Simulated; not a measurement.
Ge:
```cif
data_Ge4
_chemical_formula_sum 'Ge4'
_space_group_name_H-M_alt 'P63/mmc'
_space_group_IT_number 194
_space_group_name_Hall '-P 6c 2c'
_cell_length_a 3.99575
_cell_length_b 3.99575
_cell_length_c 6.59877
_cell_angle_alpha 90.000
_cell_angle_beta 90.000
_cell_angle_gamma 120.000
loop_
_atom_site_label
_atom_site_type_symbol
_atom_site_symmetry_multiplicity
_atom_site_Wyckoff_symbol
_atom_site_fract_x
_atom_site_fract_y
_atom_site_fract_z
_atom_site_occupancy
Ge1 Ge 4 f 0.66667 0.33333 0.06295 1
```

Relaxed at zero pressure with the unnamed program at the r²SCAN level (PAW).

### Question
The volume is lowered by 3 % and shape and atoms relax at that volume. What pressure results, and how do the axes share the change?

### Answer
2.3 GPa; a -1.0 %, b -1.0 %, c -0.9 %; the energy rises by 5 meV/atom.

### Question
The gap sampled on the k-mesh is 0.09 eV before. And after?

### Answer
0.18 eV.

### Question
Give the new structure.

### Answer

Space group P6₃/mmc (No. 194); a = b = 3.954 Å, c = 6.536 Å, α = β = 90.00°, γ = 120.00°

```csv
atom,site,symmetry,x,y,z
Ge,4f,3m.,0.6667,0.3333,0.0631
```

The phase is kept; no other phase was compared at this pressure.

Space group P6_3/mmc. The workflow started from a Materials Project entry (that database holds measured and hypothetical structures alike); the Crystallography Open Database copy checked does not list it. It is not the phase usual at ambient conditions (space group No. 227). Symmetry was held in the r²SCAN relaxation; of distortions, only those at the zone centre were tested. Spin–orbit coupling is left out wherever it is not named.

Potentials: the later of the program's two PAW sets.
